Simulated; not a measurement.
CsCl:
```yaml
crystal:
  lattice:
    - [3.96936, 0.00000, 0.00000]
    - [0.00000, 3.96936, 0.00000]
    - [0.00000, 0.00000, 3.96936]
  atoms:
    - { symbol: Cs, position: [0.00000, 0.00000, 0.00000] }
    - { symbol: Cl, position: [0.50000, 0.50000, 0.50000] }
```

Relaxed with LDA.

### Question
Give the optical modes at the zone centre with their infrared and Raman activity from DFPT, LDA (plane waves, PAW).

### Answer
Transverse frequencies, without the LO–TO term; a row sums one degenerate level.

```
ω (cm⁻¹)  degeneracy  IR ((D/Å)²/amu)  Raman (Å⁴/amu)  activity  symmetry
--------  ----------  ---------------  --------------  --------  --------
111                3             4.52               0        IR       T1u
```

### Question
How high does the top mode go among those that the LO–TO term moves?

### Answer
169 cm⁻¹ for q along x.

Space group Pm-3m (CsCl type). Symmetry was held in the LDA relaxation. Scalar-relativistic: spin–orbit coupling is off unless named, which matters more the heavier the elements.

Potentials: the earlier of the program's two PAW sets. The files were generated under PBE; for other functionals the program regenerates the frozen cores, and for LDA and PBEsol the local potential too.
